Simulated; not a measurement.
## Formation energy of MoSi2-type RaGa2

Method: PBEsol, scalar-relativistic; no spin polarisation; PAW, 600 eV, Γ-centred 12×12×12 mesh, 0.05 eV Gaussian smearing. The datasets are the program's generated set soft_2.

The start was a prototype's sites filled with these elements, not a measured cell.

It takes space group I4/mmm (No. 139, tetragonal). Conventional cell: a = 3.679 Å, b = 3.679 Å, c = 12.153 Å, α = 90.00°, β = 90.00°, γ = 90.00°. Ra (site symmetry 4/mmm) has 10 Ga at 3.57 to 3.63 Å and 4 Ra at 3.68 Å as nearest neighbours. Ga (site symmetry 4mm) is surrounded by 4 Ga at 2.85 Å. (Shells end 15 % past the nearest neighbour.)

The elements were computed in their standard states with the same datasets, cutoff and functional (metals past bismuth relaxed, though not below 94.5 % of their measured volumes, the rest of the way estimated from pressure and bulk modulus). Total energies depend on the potentials used, so only differences within one code and one set of settings carry meaning.

Energy of the relaxed cell (3 atoms, smearing extrapolated to zero): -22672.197 eV. Elements, in eV/atom: Ra -15185.392, Ga -3743.204.

**Question.** What is the formation energy?

**Answer.** [-22672.197 − (1 × -15185.392 + 2 × -3743.204)] / 3 = -0.13 eV/atom, or -13 kJ per mole of atoms.

The value is for 0 K, without zero-point energy. A negative value shows stability against the elements alone, not against other compounds or structures.

Spin–orbit coupling, which matters for such heavy elements, is left out.

The PBEsol single point behind this (3 atoms in its input) took 40 s (wall time) on 4 threads (processor not recorded). The program was a development build.
